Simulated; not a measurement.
Ti3AlC2:
```
CELL_PARAMETERS angstrom
      3.05064     0.00000     0.00000
     -1.52532     2.64193     0.00000
      0.00000     0.00000    18.49587
ATOMIC_POSITIONS crystal
  Ti 0.66667 0.33333 0.37311
  Ti 0.33333 0.66667 0.62689
  Ti 0.33333 0.66667 0.87311
  Ti 0.66667 0.33333 0.12689
  Ti 0.00000 0.00000 0.50000
  Ti 0.00000 0.00000 0.00000
  Al 0.00000 0.00000 0.75000
  Al 0.00000 0.00000 0.25000
  C  0.33333 0.66667 0.43081
  C  0.66667 0.33333 0.56919
  C  0.66667 0.33333 0.93081
  C  0.33333 0.66667 0.06919
```

Relaxed with PBEsol. Special points in fractions of this cell's reciprocal vectors: Γ (0.000, 0.000, 0.000); M (0.500, 0.000, 0.000); K (0.333, 0.333, 0.000); A (0.000, 0.000, 0.500); L (0.500, 0.000, 0.500); H (0.333, 0.333, 0.500).

Q: List the band energies nearest the Fermi level at these points for PBEsol (plane waves, PAW).

A: In eV from the Fermi level; about four levels below and three above (degenerate sets whole), none deeper than 8.9 eV; points with the same levels are listed once.

```csv
k,below,above
Γ,-1.48 -1.48 -1.47 -1.47 -1.08,0.64 0.73 0.73
M,-1.55 -1.53 -0.73 -0.73,1.61 1.92 1.95
K,-1.13 -1.13 -0.77 -0.71,0.38 0.38 1.86
A,-1.47 -1.47 -1.47 -1.47 -1.36 -1.36,0.70 0.70 0.74 0.74 0.74 0.74
L,-1.54 -1.54 -0.73 -0.73,1.68 1.68 2.31 2.31
H,-1.14 -1.14 -0.74 -0.74,0.38 0.38 1.98 1.98
```

Space group P6_3/mmc. The workflow started from a Materials Project entry (that database holds measured and hypothetical structures alike); the Crystallography Open Database files this formula in space group No. 194, but the cells were not matched. Its standing as an ambient phase is unchecked. Symmetry was held in the PBEsol relaxation; its stability against distortions is not shown here. The run is not spin-polarised.

Potentials: the earlier of the program's two PAW sets. The files were generated under PBE; for other functionals the program regenerates the frozen cores, and for LDA and PBEsol the local potential too.
